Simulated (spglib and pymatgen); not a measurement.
Input:

```yaml
crystal:
  lattice:
    - [3.00529, 0.00000, 0.00000]
    - [-1.50264, 2.60266, 0.00000]
    - [0.00000, 0.00000, 12.02357]
  atoms:
    - { symbol: V, position: [0.66667, 0.33333, 0.58915] }
    - { symbol: V, position: [0.33333, 0.66667, 0.41085] }
    - { symbol: V, position: [0.33333, 0.66667, 0.08915] }
    - { symbol: V, position: [0.66667, 0.33333, 0.91085] }
    - { symbol: Ge, position: [0.66667, 0.33333, 0.25000] }
    - { symbol: Ge, position: [0.33333, 0.66667, 0.75000] }
    - { symbol: C, position: [0.00000, 0.00000, 0.50000] }
    - { symbol: C, position: [0.00000, 0.00000, 0.00000] }
```

Task: Reduce this cell to its standard setting and name the space group.

Result: Hexagonal, point group 6/mmm, Pearson symbol hP8; the primitive cell holds 8 atoms. Sites, in one of the equivalent choices of origin:

Space group P6₃/mmc (No. 194); a = b = 3.005 Å, c = 12.024 Å, α = β = 90.00°, γ = 120.00°

| atom | site | symmetry | x | y | z |
|---|---|---|---|---|---|
| V | 4f | 3m. | 0.3333 | 0.6667 | 0.0892 |
| Ge | 2d | -6m2 | 0.6667 | 0.3333 | 0.2500 |
| C | 2a | -3m. | 0.0000 | 0.0000 | 0.0000 |

The structure is the DFT-relaxed one (GGA, GGA+U or r2SCAN) of Materials Project entry mp-9957. Analysis: spglib and pymatgen, 0.01 Å.
